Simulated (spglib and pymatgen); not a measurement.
Space group Pnnm (No. 58); a = 5.3309 Å, b = 6.4375 Å, c = 4.0414 Å, α = 90.00°, β = 90.00°, γ = 90.00°

```json
[
 {"atom": "Te", "site": "4g", "symmetry": "..m", "x": "0.2198", "y": "0.3669", "z": "0.0000"},
 {"atom": "Ru", "site": "2a", "symmetry": "..2/m", "x": "0.0000", "y": "0.0000", "z": "0.0000"}
]
```

**Question.** List all atoms of the conventional cell.

**Answer.** 6 atoms, in fractional coordinates:

| atom | x | y | z |
|---|---|---|---|
| Te | 0.2198 | 0.3669 | 0.0000 |
| Te | 0.2802 | 0.8669 | 0.5000 |
| Te | 0.7198 | 0.1331 | 0.5000 |
| Te | 0.7802 | 0.6331 | 0.0000 |
| Ru | 0.0000 | 0.0000 | 0.0000 |
| Ru | 0.5000 | 0.5000 | 0.5000 |

The structure is the DFT-relaxed one (GGA, GGA+U or r2SCAN) of Materials Project entry mp-267. Worked out with spglib and pymatgen to 0.01 Å.
